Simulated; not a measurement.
A sheet of Pb₂TiO₄ (perovskite (001) sheet A2BX4, P4/mmm in the vacuum cell, 7 atoms) under equal strain ε along x and y, atoms relaxed, DFT-r²SCAN+D4 with PAW potentials. Strained cells keep size and symmetry, so buckling is not allowed; words on stability below refer to the unstrained layer.

| ε (%) | tension xx (N/m) | gap on the k-mesh (eV) |
|---|---|---|
| -4 | -10.28 | 1.87 |
| -2 | ? | ? |
| 0 | 0.00 | 1.86 |
| 2 | 3.38 | 1.90 |
| 4 | 6.01 | 1.95 |

Task: Fit the shown tensions and predict the withheld one.

Result: A parabola gives σ = -0.07 + 203.0ε + (-1298)ε² N/m, whose slope estimates C11 + C12. At ε = -0.02 that is -4.65 N/m. The run itself gave -4.47 N/m.

Task: Do the same for the gap, with a straight line.

Result: E_g = 1.89 + (0.94)ε eV gives 1.87 eV. The run gave 1.84 eV.

The layer was typed in or built on a layer type; whether it exists free-standing was not checked. The r²SCAN+D4 relaxation kept the symmetry of its start; whether a distortion lowers the energy is not shown. The run is not spin-polarised. Scalar-relativistic: spin–orbit coupling is off unless named, which matters more the heavier the elements.

Potentials: the later of the program's two PAW sets.
